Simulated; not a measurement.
Sm:
```
CELL_PARAMETERS angstrom
      3.36255     0.00000     0.00000
      0.00000     3.36255     0.00000
      0.00000     0.00000     3.36255
ATOMIC_POSITIONS crystal
  Sm 0.00000 0.00000 0.00000
```
Starting moments (μB, in the order of the atoms Sm): 6.1.

Relaxed with r²SCAN. Special points in fractions of this cell's reciprocal vectors: Γ (0.000, 0.000, 0.000); X (0.000, 0.500, 0.000); M (0.500, 0.500, 0.000); R (0.500, 0.500, 0.500).

Question: List the band energies nearest the Fermi level at these points for the unnamed program at the r²SCAN level (PAW).

Answer: In eV from the Fermi level; about four levels below and three above (degenerate sets whole), none deeper than 8.9 eV; points with the same levels are listed once.

```
k                                  below                above
---  -----------------------------------  -------------------
Γ ↑        -0.64 -0.64 -0.18 -0.18 -0.18  0.92 6.32 6.32 6.32
X ↑        -1.04 -1.04 -0.54 -0.07 -0.07       0.16 0.87 0.93
M ↑        -1.15 -1.15 -0.93 -0.31 -0.31       0.00 0.42 0.78
R ↑  -0.51 -0.51 -0.51 -0.25 -0.25 -0.25  0.51 6.25 8.16 8.16
Γ ↓                                -3.29       1.05 1.05 4.13
X ↓                                -0.08       1.15 1.99 4.05
M ↓                                -1.36  2.22 3.88 4.16 4.16
R ↓                                    –       0.31 0.31 0.31
```

Space group Pm-3m (simple cubic). A made-up cell: these elements were put on the sites of a structure type; neither database checked (COD, Materials Project) lists it. It is not the phase usual at ambient conditions (space group No. 166). The r²SCAN relaxation kept the symmetry of its start; its stability against distortions is not shown here. Spin order of the final state: ferromagnetic, the only order run, not a proven ground state. The cell computed holds one magnetic atom, so no antiferromagnetic order was within reach. The 4f shell is in the valence, and the state reached may lie above the lowest one. Other orbital occupations within this spin state were not tried. No Hubbard U is applied. Spin–orbit coupling is left out wherever it is not named.

Potentials: the later of the program's two PAW sets.
